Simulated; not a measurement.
ZrO₂ in space group P4_2/nmc (No. 137; Zr on 2a, O on 4d) at seven volumes, r²SCAN in a plane-wave PAW code, shape and atoms relaxed at each. One row is withheld.

| V (Å³/atom) | P (GPa) | gap on the k-mesh (eV) |
|---|---|---|
| 10.284 | 22.21 | 4.57 |
| 10.623 | 13.37 | 4.61 |
| 10.962 | 6.03 | 4.64 |
| 11.301 | -0.01 | 4.60 |
| 11.640 | -4.91 | 4.57 |
| 11.979 | ? | ? |
| 12.318 | -11.88 | 4.54 |

Fit the shown pressures and predict the withheld one.

P = (3/2)B₀(x^(7/2) − x^(5/2))[1 + (3/4)(B′ − 4)(x − 1)] with x = (V₀/V)^(2/3). Least squares on the six rows gives V₀ = 11.302 Å³/atom, B₀ = 179 GPa, B′ = 5.89. At V = 11.979, x = 0.9620 and P = -8.77 GPa. The run itself gave -8.80 GPa.

Do the same for the gap.

A parabola in y = ln(V/V₀) gives E_g = 4.61 + (-0.3)y + (-7)y² eV; at y = 0.0582 that is 4.57 eV. The run gave 4.55 eV.

This is a known high-temperature phase of the composition, computed here at zero temperature and at the pressures in the table. The cell was relaxed with r²SCAN under the symmetry of its start; its stability against distortions is not shown here. The run is not spin-polarised. Spin–orbit coupling is left out wherever it is not named.

Potentials: the later of the program's two PAW sets.
